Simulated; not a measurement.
A run. Input:

Input:
```yaml
crystal:
  lattice:
    - [-1.575, 1.575, 1.575]
    - [1.575, -1.575, 1.575]
    - [1.575, 1.575, -1.575]
  atoms:
    - { symbol: Mo, position: [0.0, 0.0, 0.0] }
kpoints:
  mp_grid: { grid: [15, 15, 15] }
basis: { xc_grid: 2 }
hamiltonian:
  xc: lda
  pseudopotentials: { kind: paw }
scf:
  occupations: { method: gaussian, width: 0.1 }
relax:
  f_tol: 0.02
  max_steps: 150
  cell: {}
output: { eigenvalues: true }
```

Output (shortened):

```
Pseudopotential: Mo, paw, valence charge 14
Functional definition: SPW92
Crystal: 1 atoms, lattice volume = 15.628 Å³
Basis set: ecut = 420 eV, 321 PW (Γ), exchange–correlation on 40×40×40 points (8 copies of the dense FFT grid, shifted against one another)
Bands: 11, of which v1, the nominal top of the filled ones, is band 7 counted from 1 (6 counted from 0)
Symmetry: 48 space group operations
Space group: Im-3m (ITA 229), of the structure as read, at distance tolerance 2.5e-5 Å
k-points: 120 of 3375
SCF iter   1: F=—  HF=-4842.840462 eV  |F-HF|=—  |Δ(HF+E_count)|=         —  Δρ=6.99e-3  dr2=1.94e-3  ethr=1.77e-3  ⟨swp⟩=5.0  Hψ=7728  notcnv=0
preconditioner: auto → none
SCF iter   2: F=—  HF=-4842.839993 eV  |F-HF|=—  |Δ(HF+E_count)|=   4.69e-4  Δρ=3.41e-3  dr2=3.82e-4  ethr=1.39e-5  ⟨swp⟩=2.0  Hψ=2591  notcnv=0
SCF iter   3: F=—  HF=-4842.839936 eV  |F-HF|=—  |Δ(HF+E_count)|=   5.64e-5  Δρ=6.01e-4  dr2=3.29e-5  ethr=2.73e-6  ⟨swp⟩=3.0  Hψ=2150  notcnv=0
SCF iter   4: F=—  HF=-4842.839925 eV  |F-HF|=—  |Δ(HF+E_count)|=   1.09e-5  Δρ=9.78e-5  dr2=5.65e-7  ethr=2.35e-7  ⟨swp⟩=2.7  Hψ=1942  notcnv=0
SCF iter   5: F=—  HF=-4842.839925 eV  |F-HF|=—  |Δ(HF+E_count)|=   9.36e-9  Δρ=5.03e-5  dr2=1.57e-7  ethr=4.03e-9  ⟨swp⟩=2.0  Hψ=2151  notcnv=0
SCF iter   6: F=-4842.839925 eV  HF=-4842.839925 eV  |F-HF|=1.08e-8  |Δ(HF+E_count)|=   6.79e-8  Δρ=1.56e-5  dr2=1.37e-8  ethr=7.14e-10  ⟨swp⟩=4.3  Hψ=4273  notcnv=0
SCF 1 converged in 6 iterations: F = -4842.839925 eV  dr2 = 1.37e-8
relax step   1: F+E_penalty+E_count = -4842.83992530 eV  Δ(F+E_penalty+E_count) = +0.000e0 eV  max|allowed force component| = 0.000e0 eV/Å  Δτ_max = 0.0000 Å  P = -9.740 GPa  Ω = 15.628 Å³  (6 SCF iters, dr2 threshold 1.00e-7 eV, accepted)
Crystal: 1 atoms, lattice volume = 13.996 Å³
Basis set: ecut = 420 eV, 249 PW (Γ), exchange–correlation on 40×40×40 points (8 copies of the dense FFT grid, shifted against one another)
iter 1 solved again at ethr=1.41e-5 eV; its pass at ethr=3.10e-3 eV (dr2=1.97e-3 eV) is discarded
SCF iter   1: F=—  HF=-4842.776447 eV  |F-HF|=—  |Δ(HF+E_count)|=         —  Δρ=6.78e-3  dr2=1.90e-3  ethr=1.41e-5  ⟨swp⟩=1.7  Hψ=10593  notcnv=0
preconditioner: auto → none
SCF iter   2: F=—  HF=-4842.776976 eV  |F-HF|=—  |Δ(HF+E_count)|=   5.29e-4  Δρ=3.11e-3  dr2=3.88e-4  ethr=1.36e-5  ⟨swp⟩=1.0  Hψ=1320  notcnv=0
SCF iter   3: F=—  HF=-4842.777205 eV  |F-HF|=—  |Δ(HF+E_count)|=   2.29e-4  Δρ=4.96e-4  dr2=2.48e-5  ethr=2.77e-6  ⟨swp⟩=1.8  Hψ=1586  notcnv=0
SCF iter   4: F=—  HF=-4842.777198 eV  |F-HF|=—  |Δ(HF+E_count)|=   6.36e-6  Δρ=7.43e-5  dr2=2.14e-7  ethr=1.77e-7  ⟨swp⟩=2.0  Hψ=1984  notcnv=0
SCF iter   5: F=-4842.777198 eV  HF=-4842.777198 eV  |F-HF|=3.86e-9  |Δ(HF+E_count)|=   6.39e-8  Δρ=6.47e-6  dr2=4.55e-9  ethr=7.14e-10  ⟨swp⟩=5.0  Hψ=6178  notcnv=0
SCF 2 converged in 5 iterations: F = -4842.777198 eV  dr2 = 4.55e-9
relax step   2: F+E_penalty+E_count = -4842.77719837 eV  Δ(F+E_penalty+E_count) = +6.273e-2 eV  max|allowed force component| = 0.000e0 eV/Å  Δτ_max = 0.0000 Å  P = +25.195 GPa  Ω = 13.996 Å³  energy of the carried Pulay correction = +1.263e-4 eV  (5 SCF …
Crystal: 1 atoms, lattice volume = 15.136 Å³
iter 1 solved again at ethr=8.61e-6 eV; its pass at ethr=3.10e-3 eV (dr2=1.20e-3 eV) is discarded
SCF iter   1: F=—  HF=-4842.856595 eV  |F-HF|=—  |Δ(HF+E_count)|=         —  Δρ=4.85e-3  dr2=1.15e-3  ethr=8.61e-6  ⟨swp⟩=1.4  Hψ=10433  notcnv=0
preconditioner: auto → none
SCF iter   2: F=—  HF=-4842.856845 eV  |F-HF|=—  |Δ(HF+E_count)|=   2.50e-4  Δρ=2.16e-3  dr2=2.06e-4  ethr=8.18e-6  ⟨swp⟩=2.0  Hψ=2013  notcnv=0
SCF iter   3: F=—  HF=-4842.856975 eV  |F-HF|=—  |Δ(HF+E_count)|=   1.30e-4  Δρ=4.28e-4  dr2=1.48e-5  ethr=1.47e-6  ⟨swp⟩=1.0  Hψ=1320  notcnv=0
SCF iter   4: F=—  HF=-4842.856974 eV  |F-HF|=—  |Δ(HF+E_count)|=   9.24e-7  Δρ=4.27e-5  dr2=6.20e-8  ethr=1.06e-7  ⟨swp⟩=2.0  Hψ=1966  notcnv=0
SCF iter   5: F=—  HF=-4842.856975 eV  |F-HF|=—  |Δ(HF+E_count)|=   1.25e-6  Δρ=4.46e-6  dr2=2.46e-9  ethr=4.43e-10  ⟨swp⟩=2.5  Hψ=2134  notcnv=0
SCF iter   6: F=—  HF=-4842.856975 eV  |F-HF|=—  |Δ(HF+E_count)|=  8.71e-10  Δρ=5.05e-7  dr2=2.57e-11  ethr=1.76e-11  ⟨swp⟩=2.8  Hψ=2153  notcnv=0
SCF iter   7: F=-4842.856975 eV  HF=-4842.856975 eV  |F-HF|=9.09e-13  |Δ(HF+E_count)|=  7.28e-12  Δρ=1.71e-8  dr2=9.99e-15  ethr=1.00e-12  ⟨swp⟩=5.0  Hψ=4701  notcnv=0
SCF 3 converged in 7 iterations: F = -4842.856975 eV  dr2 = 9.99e-15
relax step   3: F+E_penalty+E_count = -4842.85697531 eV  Δ(F+E_penalty+E_count) = -1.705e-2 eV  max|allowed force component| = 0.000e0 eV/Å  Δτ_max = 0.0000 Å  P = -1.107 GPa  Ω = 15.136 Å³  energy of the carried Pulay correction = +3.665e-5 eV  (7 SCF iters, accepted)
Crystal: 1 atoms, lattice volume = 15.079 Å³
iter 1 solved again at ethr=2.77e-8 eV; its pass at ethr=3.10e-3 eV (dr2=3.87e-6 eV) is discarded
SCF iter   1: F=—  HF=-4842.857179 eV  |F-HF|=—  |Δ(HF+E_count)|=         —  Δρ=2.33e-4  dr2=2.56e-6  ethr=2.77e-8  ⟨swp⟩=2.0  Hψ=9090  notcnv=0
preconditioner: auto → none
SCF iter   2: F=—  HF=-4842.857179 eV  |F-HF|=—  |Δ(HF+E_count)|=   5.32e-7  Δρ=1.11e-4  dr2=5.69e-7  ethr=1.83e-8  ⟨swp⟩=1.0  Hψ=1320  notcnv=0
SCF iter   3: F=-4842.857179 eV  HF=-4842.857179 eV  |F-HF|=3.53e-9  |Δ(HF+E_count)|=   2.27e-7  Δρ=7.08e-6  dr2=5.59e-9  ethr=7.14e-10  ⟨swp⟩=3.0  Hψ=4682  notcnv=0
SCF 4 converged in 3 iterations: F = -4842.857179 eV  dr2 = 5.59e-9
relax step   4: F+E_penalty+E_count = -4842.85717947 eV  Δ(F+E_penalty+E_count) = -2.042e-4 eV  max|allowed force component| = 0.000e0 eV/Å  Δτ_max = 0.0000 Å  P = -0.020 GPa  Ω = 15.079 Å³  energy of the carried Pulay correction = +4.095e-5 eV  (3 SCF iters, …
Crystal: 1 atoms, lattice volume = 15.079 Å³
iter 1 solved again at ethr=4.29e-8 eV; its pass at ethr=3.10e-3 eV (dr2=6.01e-6 eV) is discarded
SCF iter   1: F=—  HF=-4842.857143 eV  |F-HF|=—  |Δ(HF+E_count)|=         —  Δρ=2.12e-5  dr2=1.12e-8  ethr=4.29e-8  ⟨swp⟩=3.2  Hψ=11539  notcnv=0
preconditioner: auto → none
SCF iter   2: F=—  HF=-4842.857143 eV  |F-HF|=—  |Δ(HF+E_count)|=   3.61e-7  Δρ=1.02e-5  dr2=1.34e-9  ethr=7.97e-11  ⟨swp⟩=2.6  Hψ=2124  notcnv=0
SCF iter   3: F=—  HF=-4842.857143 eV  |F-HF|=—  |Δ(HF+E_count)|=   1.43e-9  Δρ=3.17e-6  dr2=1.35e-10  ethr=9.58e-12  ⟨swp⟩=1.0  Hψ=1320  notcnv=0
SCF iter   4: F=-4842.857143 eV  HF=-4842.857143 eV  |F-HF|=0.00e0  |Δ(HF+E_count)|=  1.76e-10  Δρ=1.43e-7  dr2=6.82e-13  ethr=1.00e-12  ⟨swp⟩=3.3  Hψ=5600  notcnv=0
SCF 5 converged in 4 iterations: F = -4842.857143 eV  dr2 = 6.82e-13
relax step   5: F+E_penalty+E_count = -4842.85714313 eV  Δ(F+E_penalty+E_count) = +3.634e-5 eV  max|allowed force component| = 0.000e0 eV/Å  Δτ_max = 0.0000 Å  P = -0.021 GPa  Ω = 15.079 Å³  stress off target by 2.08e-2 GPa  SCF on the basis re-selected at …
basis re-selected at this cell: Δ(F+E_penalty+E_count) = +3.634e-5 eV, ΔP = -0.001 GPa vs the last step
SCF converged after 4 iterations
Stability not checked: this state was not tested for a lower state beside it, because too few of the mixer's solves of this state at the end of the SCF gave a …
Free energy (F): -4842.857143 eV
Harris-Foulkes:  -4842.857143 eV  (|F-HF|=0.00e0)
Internal energy: -4842.853112 eV  (E = F + TS)
E sigma→0 (E₀):  -4842.855128 eV
Entropy (-TS):   -0.004031 eV (-4.031 meV/atom)
Fermi energy:    21.660131 eV
--- Per-component energies (eV) ---
  E_band       = -46.188766
  E_kinetic    = 442.790103
  E_local      = -763.286980  (includes V_loc(G=0)·N_el)
  E_nonlocal   = 147.827476
  E_hartree    = 251.757859
  E_xc         = -183.029399
  E_vxc        = -229.455978  (∫ρ·V_xc dr)
  E_paw        = -3089.509209  (= ΣΔE_a)
  E_vpaw       = -147.579148  (= ΣTr[D̂ρ^β])
  E_aug_tail   = 0.000032  (compensation charges beyond the density's cutoff)
  E_ewald      = -1649.875812
  E_core_change = 0.472816  (= ΣΔE_core)
  E_smearing   = -0.004031  (= −TS)
  E_closure    =  0.000000  (closes the sum)
  Σ components = -4842.857143   (vs F -4842.857143, Δ=0.00e0)
  [band-id]    e_kinetic+e_local+e_nonlocal+2·e_hartree+e_vxc+e_vpaw+e_augmentation_tail = -46.188776   (vs E_band -46.188766, Δ=-9.12e-6)
--- Forces (eV/Å), atoms counted from 1 ---
  atom   1  Mo     0.00000000     0.00000000     0.00000000
  max |Σ_I F_I| component: 0.0 eV/Å
--- Stress (GPa, compression-positive) ---
       -0.020796       0.000000       0.000000
        0.000000      -0.020796       0.000000
        0.000000       0.000000      -0.020796
  P = ⅓ Tr σ = -0.0208 GPa (-0.208 kbar)
--- Band table (eV; the first three rows and the last of 120) ---
  k-point 0: bands = ["-39.4448", "-12.6657", "-12.6657", "-12.6657", "14.3535", "20.2683", "20.2683", "20.2683", "23.4006", "23.4006", "36.4793"]
  k-point 1: bands = ["-39.4318", "-12.7393", "-12.6882", "-12.6663", "14.5586", "20.1515", "20.2491", "20.4629", "23.2282", "23.4036", "36.6347"]
  k-point 2: bands = ["-39.3949", "-12.9443", "-12.7513", "-12.6681", "15.1262", "19.8376", "20.1585", "21.0350", "22.9050", "23.4238", "36.9688"]
  k-point 119: bands = ["-38.9265", "-13.7491", "-13.7357", "-13.7357", "16.0321", "16.0709", "25.6106", "25.6106", "25.8316", "30.7432", "31.4451"]
--- Relaxed structure (4 steps of the walk, 3 accepted, 1 SCFs on fresh bases) ---
  F+E_penalty+E_count = -4842.85714313 eV   max|allowed force component| = 0.000e0 eV/Å   (the final SCF, on the basis selected at the relaxed cell)
  cell:  # Å, volume = 15.0792 Å³
    - [-1.5563473831963999, 1.5563473831963999, 1.5563473831963999]
    - [1.5563473831963999, -1.5563473831963999, 1.5563473831963999]
    - [1.5563473831963999, 1.5563473831963999, -1.5563473831963999]
  atoms:
    - { symbol: Mo, position: [0.0, 0.0, 0.0] }
```

Cost: about 9 core-seconds (a rough figure) on shared cores.

Symmetry was held in the LDA relaxation. The run is not spin-polarised. Scalar-relativistic: spin–orbit coupling is off unless named, which matters more the heavier the elements.

Potentials: the later of the program's two PAW sets.

The program is a plane-wave DFT code.
